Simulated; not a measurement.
**Polymorphs of Mg**

27 relaxations of Mg ended in 9 distinct structures. Computed with r2SCAN (plane waves to 500 eV, PAW, scalar-relativistic).

```csv
#,space group,Pearson,type,E − E(lowest) (eV/atom),V (Å³/atom),coordination,runs ending here
1,P6₃/mmc,hP2,hcp (Mg type),0.00,22.60,Mg 12 (anticuboctahedral),9
2,P6₃/mmc,hP4,"AFLOW prototype A_hP4_194_ac (A3', as in La)",0.01,22.64,–,3
3,Fm-3m,cF4,fcc (Cu type),0.02,22.74,Mg 12 (cuboctahedral),4
4,Im-3m,cI2,bcc (W type),0.03,22.53,Mg 8 (cubic)+6,5
5,Pm-3n,cP8,–,0.05,23.05,–,2
6,P6/mmm,hP3,–,0.06,22.84,–,1
7,Pa-3,cP8,–,0.07,23.19,–,1
8,P6/mmm,hP3,–,0.54,31.44,–,1
9,Fd-3m,cF8,diamond type,0.89,40.36,Mg 4 (tetrahedral),1
```

Coordination numbers (neighbours up to the widest gap in distance over summed covalent radii, below 1.35; n+m marks a second, longer set). All are gapless at this level. P6₃/mmc, hP2, hcp (Mg type) is the lowest of the structures calculated here, level within the accuracy with P6₃/mmc, hP4, AFLOW prototype A_hP4_194_ac (A3', as in La).

Space group P6₃/mmc (No. 194); a = b = 3.173 Å, c = 5.183 Å, α = β = 90.00°, γ = 120.00°

| atom | site | symmetry | x | y | z |
|---|---|---|---|---|---|
| Mg | 2d | -6m2 | 0.6667 | 0.3333 | 0.2500 |

Probably no minimum, since a slightly shaken restart fell lower: P6/mmm, hP3 (by 0.04 eV/atom, to I4/mmm); Pa-3, cP8 (by 0.07 eV/atom, to Cmcm); P6/mmm, hP3 (by 0.54 eV/atom, to P6₃/mmc). Each run could gain symmetry but not lose that of its start, so entries can be saddle points. From databases, or of a type measured for this composition: P6₃/mmc, hP2, hcp (Mg type); Im-3m, cI2, bcc (W type); the others are generated cells (placed on structure types, drawn at random, substituted or restacked) that were not matched to a known phase here. Energies are at zero temperature and pressure, without zero-point motion. The runs use different k-meshes, so differences are rounded accordingly. No spin polarisation in the result.
